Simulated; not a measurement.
This cell of BaTiO3 (cubic perovskite) is off equilibrium:

```xyz
10
Lattice="8.0385 0.0000 0.0000 0.0000 4.0192 0.0000 0.0000 0.0000 4.0192" Properties=species:S:1:pos:R:3 pbc="T T T"
Ba     0.0000     0.0000     0.0000
Ba     4.0192     0.0000     0.0000
Ti     2.0096     2.0096     1.9607
Ti     6.0289     2.0096     2.0586
O      0.0000     2.0096     2.0096
O      4.0192     2.0096     2.0096
O      2.0096     2.0096     0.0587
O      6.0289     2.0096    -0.0587
O      2.0096     0.0000     2.0374
O      6.0289     0.0000     1.9818
```

Calculation: PBE (plane waves to 420 eV, PAW, scalar-relativistic). k mesh 4×8×8 (Γ-centred), Fermi-Dirac smearing 0.05 eV. Stress and pressure are positive under compression. BaTiO3 is run without spin polarisation. BaTiO3 was relaxed with its symmetry unable to fall. This is a high-temperature form of BaTiO3.

Predict the force on every atom, in eV/Å.


```tsv
atom	Fx	Fy	Fz
Ba1	0.000	0.000	0.000
Ba2	0.000	0.000	0.000
Ti3	0.000	0.000	-0.232
Ti4	0.000	0.000	0.232
O5	0.000	0.000	0.000
O6	0.000	0.000	0.000
O7	0.000	0.000	0.025
O8	0.000	0.000	-0.025
O9	0.000	0.000	0.056
O10	0.000	0.000	-0.056
```

What is the stress tensor (GPa)?


```
    0.3      0.0      0.0
    0.0      0.2      0.0
    0.0      0.0      1.6
```
The pressure, a third of the trace, is 0.7 GPa.

(For displaced atoms, the force is minus the slope of the energy, and its curvature is a force constant, which sets phonon frequencies.)
